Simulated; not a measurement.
# An input for TiTl2I6O18

```yaml
crystal:
  lattice:
    - [5.70835, 3.2957174091, 3.7984333333]
    - [-5.70835, 3.2957174091, 3.7984333333]
    - [0.0, -6.5914348183, 3.7984333333]
  atoms:
    - { symbol: Ti, position: [0.5, 0.5, 0.5] }
    - { symbol: Tl, position: [0.8310449067, 0.8310449067, 0.8310449067] }
    - { symbol: Tl, position: [0.1689550933, 0.1689550933, 0.1689550933] }
    - { symbol: I, position: [0.7049203096, 0.1239830861, 0.3398162741] }
    - { symbol: I, position: [0.3398162741, 0.7049203096, 0.1239830861] }
    - { symbol: I, position: [0.1239830861, 0.3398162741, 0.7049203096] }
    - { symbol: I, position: [0.2950796904, 0.8760169139, 0.6601837259] }
    - { symbol: I, position: [0.6601837259, 0.2950796904, 0.8760169139] }
    - { symbol: I, position: [0.8760169139, 0.6601837259, 0.2950796904] }
    - { symbol: O, position: [0.5482517356, 0.2982120806, 0.3357741849] }
    - { symbol: O, position: [0.3357741849, 0.5482517356, 0.2982120806] }
    - { symbol: O, position: [0.2982120806, 0.3357741849, 0.5482517356] }
    - { symbol: O, position: [0.4517482644, 0.7017879194, 0.6642258151] }
    - { symbol: O, position: [0.6642258151, 0.4517482644, 0.7017879194] }
    - { symbol: O, position: [0.7017879194, 0.6642258151, 0.4517482644] }
    - { symbol: O, position: [0.9077192196, 0.2916213863, 0.3928879518] }
    - { symbol: O, position: [0.3928879518, 0.9077192196, 0.2916213863] }
    - { symbol: O, position: [0.2916213863, 0.3928879518, 0.9077192196] }
    - { symbol: O, position: [0.0922807804, 0.7083786137, 0.6071120482] }
    - { symbol: O, position: [0.6071120482, 0.0922807804, 0.7083786137] }
    - { symbol: O, position: [0.7083786137, 0.6071120482, 0.0922807804] }
    - { symbol: O, position: [0.6859769116, 0.0798355174, 0.0962098378] }
    - { symbol: O, position: [0.0962098378, 0.6859769116, 0.0798355174] }
    - { symbol: O, position: [0.0798355174, 0.0962098378, 0.6859769116] }
    - { symbol: O, position: [0.3140230884, 0.9201644826, 0.9037901622] }
    - { symbol: O, position: [0.9037901622, 0.3140230884, 0.9201644826] }
    - { symbol: O, position: [0.9201644826, 0.9037901622, 0.3140230884] }
kpoints:
  mp_grid: { grid: [3, 3, 3] }
scf:
  occupations: { method: fermi_dirac, width: 0.02 }
  max_iter: 5
hamiltonian:
  xc: pbe
  pseudopotentials: { kind: paw }
output:
  forces: true
  stress: true
  populations: true
  efg:
    quadrupole_moments_barn: { Ti: 0.247, I: -0.68822, O: -0.02558 }
    contact_densities: true
```

```sh
dft run input.yaml --threads 2 --pin off --max-ram 5120MiB --backend cpu --events-out ev --progress --plain --runs-dir out
```

Q: What happens when this input is run?

A: No converged result was reached. The input holds a cap of too few SCF iterations. The program says:

```
Error: did not converge after 5 iterations: dr2 = 1.48e-4 (threshold 1.00e-7), under the density mixer `msr1`, which `scf.mixing.algorithm: auto` chose by the deck's other keys (type `scf.mixing.algorithm: msr1` to keep it); raise `scf.max_iter`, which need not help a stalled SCF, or adjust the mixing (`scf.mixing`) or, under a smearing, its width (`scf.occupations.width`, in either direction: another width is another result) …
```

```
SCF iter   1: F=—  HF=-80652.826139 eV  |F-HF|=—  |Δ(HF+E_count)|=         —  Δρ=4.04e-3  dr2=1.22e-1  ethr=1.77e-3  ⟨swp⟩=6.0  Hψ=3782  notcnv=0  defer=3
preconditioner: auto → Resta (q_TF=auto, 2.490 Å⁻¹)  ε∞=5.0  [insulator: Δε(μ)=2.732 eV  Ē_g=11.997 eV  σ=0.020 eV  W_gap=1.00  n_scr=98 (ndim 8)  ℏωp=24.1 eV  f_vac=0.075  D(μ)=0.00/eV (n_scr^D=0)  ε∞_Penn≈5.0]
SCF iter   2: F=—  HF=-80652.814655 eV  |F-HF|=—  |Δ(HF+E_count)|=   1.15e-2  Δρ=2.26e-3  dr2=1.31e-2  ethr=4.92e-5  ⟨swp⟩=3.0  Hψ=1523  notcnv=0  defer=125
SCF iter   3: F=—  HF=-80652.813714 eV  |F-HF|=—  |Δ(HF+E_count)|=   9.41e-4  Δρ=9.69e-4  dr2=4.97e-3  ethr=5.30e-6  ⟨swp⟩=8.3  Hψ=6150  notcnv=0
SCF iter   4: F=—  HF=-80652.813985 eV  |F-HF|=—  |Δ(HF+E_count)|=   2.72e-4  Δρ=3.25e-4  dr2=5.58e-4  ethr=2.00e-6  ⟨swp⟩=5.8  Hψ=5007  notcnv=0
SCF iter   5: F=—  HF=-80652.813739 eV  |F-HF|=—  |Δ(HF+E_count)|=   2.46e-4  Δρ=1.88e-4  dr2=1.48e-4  ethr=2.25e-7  ⟨swp⟩=4.2  Hψ=4292  notcnv=0
```

Against a sound input the change was `scf.max_iter`: not typed → 5.

With the sound settings the run converges and gives V_zz (10²¹ V/m²) Ti -0.81 (η 0.00), Tl 3.14 (η 0.00), I -51.1 (η 0.32), O10 12.41 (η 0.10), O16 13.58 (η 0.13), O22 15.38 (η 0.19); a site carries the number of its first atom in the input. These hold for the positions as typed, which a relaxation reached. Spin–orbit coupling is left out, which by the program's warning shifts gradients at and beside heavy atoms such as Tl by some per cent, and by up to a factor of two.

Cost: of two timed runs behind this (inputs of 27 atoms; 1 unconverged or failed), the shorter lasted 30 s of wall time and the longer 2.1 min, on 2 threads of Intel Xeon at 2.5 GHz (Skylake/Cascade Lake). The hosts were shared with other jobs. The program was a development build.
